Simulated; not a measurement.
ZnS:
Space group P6₃mc (No. 186); a = b = 3.8343 Å, c = 6.2782 Å, α = β = 90.00°, γ = 120.00°

| atom | site | symmetry | x | y | z |
|---|---|---|---|---|---|
| Zn | 2b | 3m. | 0.6667 | 0.3333 | 0.0000 |
| S | 2b | 3m. | 0.3333 | 0.6667 | 0.1252 |

Relaxed at zero pressure with DFT-HSE06 with PAW potentials.

Problem. The volume is lowered by 9 % and shape and atoms relax at that volume. What pressure results, and how do the axes share the change?

Solution. 8.6 GPa; a -3.2 %, b -3.2 %, c -2.9 %; the energy rises by 45 meV/atom.

Problem. The gap sampled on the k-mesh is 3.35 eV before. And after?

Solution. 3.80 eV.

Problem. Give the new structure.

Solution. 
Space group P6₃mc (No. 186); a = b = 3.7114 Å, c = 6.0980 Å, α = β = 90.00°, γ = 120.00°

```
atom  site  symmetry       x       y       z
----  ----  --------  ------  ------  ------
Zn      2b       3m.  0.3333  0.6667  0.4995
S       2b       3m.  0.3333  0.6667  0.1257
```

The phase is kept; no other phase was compared at this pressure.

Space group P6_3mc (wurtzite). Symmetry was held in the HSE06 relaxation.

Potentials: the later of the program's two PAW sets.
